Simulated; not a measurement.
With PBE in a plane-wave PAW code, BaS2 in the monoclinic phase (C2/c; Ba on 4e, S on 8f) relaxes to a = 9.311 Å, b = 4.808 Å, c = 9.093 Å, β = 118.0°. Against the elements it lies at -1.46 eV/atom, with no fitted shifts.

The Kohn–Sham gap is 1.55 eV (indirect).

The first step of the workflow began from a Materials Project structure, measured or hypothetical; the Crystallography Open Database files this formula in space group No. 15, but the cells were not matched. Whether it is the stable phase at ambient conditions was not checked. The PBE relaxation kept the symmetry of its start; whether a distortion lowers the energy is not shown. The references are the lowest solids computed at this level, not always the standard phases. Spin–orbit coupling is left out wherever it is not named.

Potentials: the later of the program's two PAW sets.
